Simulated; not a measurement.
Fields on a plane of TiS2 (CdI2 type)

```xyz
3
Lattice="3.4104 0.0000 0.0000 -1.7052 2.9535 0.0000 0.0000 0.0000 5.7418" Properties=species:S:1:pos:R:3 pbc="T T T"
Ti     0.0000     0.0000     0.0000
S      0.0000     1.9690     1.4064
S      1.7052     0.9845     4.3354
```

The slice is a (0001) plane (indices of the conventional cell) through the point (0.667, 0.333, 0.755) (fractional), spanned by u = [110] and v = [1 -1 0] in vectors of this cell: u (3.41 Å) and v (5.91 Å, at 90° to u). It covers one period; positions are fractions (u, v).

Atoms on it: S at (0.00, 0.00); S at (0.50, 0.50).

Computed with r2SCAN+rVV10 (plane waves to 500 eV, PAW, scalar-relativistic). k mesh 16×16×8. Inside the PAW spheres the values are not all-electron values, and peaks at nuclei hang on which shells count as valence. The PAW data are the program's earlier set. TiS2 is run without spin polarisation. TiS2 was relaxed with its symmetry unable to fall.

```
|xxxx +###+ xxx|
|xxxx:+***+:xxx|
|xxx.=+++++=.xx|
|x -+**+++**+- |
|**###*+++*###*|
|@@%%#**+**#%%@|
|@@@%#*+=+*#%@@|
|@@@%*- x -*%@@|
|@@%*.xxxxx.*%@|
|@@#-xxxxxxx-#@|
|%%* xxxxxxx *%|
|%#+xxxxxxxxx+#|
|##+ xxxxxxx +#|
|**+:xxxxxxx:+*|
|+++=.xxxxx.=++|
|++**+- x -+**+|
|++*###***###*+|
|+**#%%@@@%%#**|
|=+*#%@@@@@%#*+|
|x -*%@@@@@%*- |
|xxx.*%@@@%*.xx|
|xxxx-#@@@#-xxx|
|xxxx *%%%* xxx|
|xxxxx+#%#+xxxx|
```
Scale: ten equal steps from 0.00 (start of ' ') to 8.35 (end of '@'), in the order ' .:-=+*#%@'. Values: electrostatic potential energy of an electron, from the cell's mean, in eV. The map has 14 points along u (one character each, u = 0 at the left) and 24 along v (v = 0 in the bottom row). Points within 1 Å of a nucleus are blanked (x), as the pseudised field means little there. Values under 0 eV are set to 0. The zero, the cell's mean, hangs on the PAW cores.

```
|=*@%=:. .:=%@*|
|%@@*-:. .:-*@@|
|##*=:.   .:=*#|
|=--:..   ..:--|
|.....     ....|
|     .....    |
|    ..:::..   |
|   .:-=+=-:.  |
|   .-+#%#+-.  |
|  .:+%@@@%+:. |
|  .-#@*=*@#-. |
| .:=%@= =@%=:.|
| .:=%@*=*@%=:.|
| .:-*@@%@@*-:.|
|  .:=*###*=:. |
|  ..:--=--:.. |
|   .........  |
|...         ..|
|::..       ..:|
|+=-:.     .:-=|
|%#+-.     .-+#|
|@@%+:.   .:+%@|
|=*@#-.   .-#@*|
| =@%=:. .:=%@=|
```
Scale: ten equal steps from 0.001 (start of ' ') to 0.122 (end of '@'), in the order ' .:-=+*#%@'. Values: density of the highest valence band (whole band, smooth part) in e/Å³. The map has 14 points along u (one character each, u = 0 at the left) and 24 along v (v = 0 in the bottom row).
